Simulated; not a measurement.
Simulated. Plane-wave DFT: natural occupations of the f shells on orthogonalised atomic orbitals at the end of the run, rising, by spin; atoms or cell relaxed as the task says.

```
cell
1.0
    -2.6078   -4.5169    4.2909
     5.2156    0.0000    4.2909
    -2.6078    4.5169    4.2909
Cu Eu Pd
9 3 6
Direct
  0.8333 0.3333 0.3333
  0.1667 0.6667 0.6667
  0.5000 0.0000 0.0000
  0.0000 0.5000 0.0000
  0.3333 0.8333 0.3333
  0.6667 0.1667 0.6667
  0.0000 0.0000 0.5000
  0.3333 0.3333 0.8333
  0.6667 0.6667 0.1667
  0.6667 0.6667 0.6667
  0.0000 0.0000 0.0000
  0.3333 0.3333 0.3333
  0.6667 0.3333 0.0000
  0.0000 0.6667 0.3333
  0.3333 0.0000 0.6667
  0.6667 0.0000 0.3333
  0.0000 0.3333 0.6667
  0.3333 0.6667 0.0000
```

Starting moments (μB): Eu number 1 7.28, Eu number 2 7.28, Eu number 3 7.28; others 0.

| quantity | value |
| --- | --- |
| cell charge | 0 e |
| spin | collinear |
| scf start | atoms |
| lower state search | off |
| functional | PBE |
| wave cutoff | 420 eV |
| k mesh | 3, 3, 3 |
| k shift | 0, 0, 0 mesh steps |
| gaussian smearing | 0.05 eV |
| task | single point |

Task: How are the f shells occupied at the end?

Result: 

```csv
shell atom,shell element,shell spin,shell occupation 1 (e),shell occupation 2 (e),shell occupation 3 (e),shell occupation 4 (e),shell occupation 5 (e),shell occupation 6 (e),shell occupation 7 (e)
10,Eu,up,0.88,0.94,0.96,0.96,0.98,0.98,0.98
10,Eu,down,0,0.01,0.01,0.01,0.01,0.01,0.01
11,Eu,up,0.88,0.94,0.96,0.96,0.98,0.98,0.98
11,Eu,down,0,0.01,0.01,0.01,0.01,0.01,0.01
12,Eu,up,0.88,0.94,0.96,0.96,0.98,0.98,0.98
12,Eu,down,0,0.01,0.01,0.01,0.01,0.01,0.01
```

Caveats: 4f shell without a U, which puts 4f levels too near the Fermi level; occupations loosely converged; open f or d shells may hold a state above the lowest.

Wall time of the runs: PBE single point (18 atoms), 27 s; PBE cell relaxation (6 atoms), 41 s. They ran on 8 threads of AMD EPYC 7R43 (Zen 3). Launch command: `dft run input.yaml --threads 8 --pin off --max-ram 14336MiB --backend cpu --events-out ev --progress --plain --runs-dir out`. Each time covers all that its run computed. The hosts were shared, and the program was a development build.
